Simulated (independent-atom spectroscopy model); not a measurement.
Simulated ion backscattering from a thin film (Rutherford cross sections with L'Ecuyer screening, mean atomic weights, no energy loss or resonances); ideal resolution, and atoms about as light as the ion give no peak. Conditions: 0.1 MeV ¹H ions, scattering angle 150°.

Task: Which composition gives this spectrum?

```
energy (keV)  relative intensity
        90.8                15.5
        94.3                17.7
        95.4                96.5
        97.9               100.0
```

In this model the signal per atom, relative to the largest, is 0.0776 for the peak at 90.8, 0.177 for the peak at 94.3, 0.241 for the peak at 95.4, 1.00 for the peak at 97.9.

A. K₂TaCuSe₄
B. K₂TaCu₂Se₄
C. KTaCu₂Se₄
D. K₂Ta₃Cu₂Se₆

Result: A. Assignments: 90.8 K, 94.3 Cu, 95.4 Se, 97.9 Ta. Intensity over signal per atom gives K 15.5/0.0776 ≈ 200, Cu 17.7/0.177 ≈ 100, Se 96.5/0.241 ≈ 400, Ta 100.0/1.00 ≈ 100, in the ratio 2 : 1 : 4 : 1.
